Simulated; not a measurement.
# AcSb, relaxed from a CuPt-type start to space group Fm-3m (read at 0.02 Å)

Method: PBEsol, scalar-relativistic; no spin polarisation; PAW, 600 eV, 8×8×8 k-mesh, Gaussian smearing of 0.05 eV; PAW files: the program's generated set soft_2.

Space group Fm-3m (No. 225). a = 6.698 Å, b = 6.698 Å, c = 6.698 Å, α = 90.00°, β = 90.00°, γ = 90.00°
```json
{"atom": "Ac", "site": "4b", "symmetry": "m-3m", "x": "0.0000", "y": "0.0000", "z": "0.5000"}
{"atom": "Sb", "site": "4a", "symmetry": "m-3m", "x": "0.0000", "y": "0.0000", "z": "0.0000"}
```

The structure was built from a prototype; whether the compound forms in it isn't claimed.

The cell above was scaled in volume, and shape and atoms were relaxed at each volume within its symmetry. Energies are counted from the cell above.

The cell is relaxed to zero pressure at this level.

```
V (Å³/atom)  ΔE (meV/atom)  P (GPa)
      36.05           10.5      2.3
      36.80            2.6      1.1
      37.55            0.0      0.0
      38.30            2.4     -1.0
      39.06            9.2     -1.9
```

(1) What do the points give for the equilibrium volume, the bulk modulus and its pressure derivative (third-order Birch–Murnaghan)?

Answer:

(1) V0 = 37.56 Å³/atom, B0 = 52 GPa, B0′ = 3.5.

B0·V0 = 52.4 GPa × 37.56 Å³ = 12.29 eV/atom sets the scale: near the minimum ΔE ≈ ½ B0 V0 x², with x = V/V0 − 1, and a pressure of 0.5 GPa squeezes the volume by about 1 %. At the ends of the curve: x = −4.0 % predicts 9.9 meV/atom and the run gives 10.5; x = +4.0 % predicts 9.8 meV/atom and the run gives 9.2. The lopsidedness is anharmonic: atoms resist being pushed together more than being pulled apart.

No spin–orbit coupling, a notable omission for heavy elements. The run is a metal.

Wall times with 2 atoms in the input, where recorded: PBEsol fixed-volume relaxation (4 runs), 18 to 20 s each; PBEsol single point, 28 s. They ran on 4 threads (processor not recorded). This isn't a like-for-like benchmark. The program was a development build.
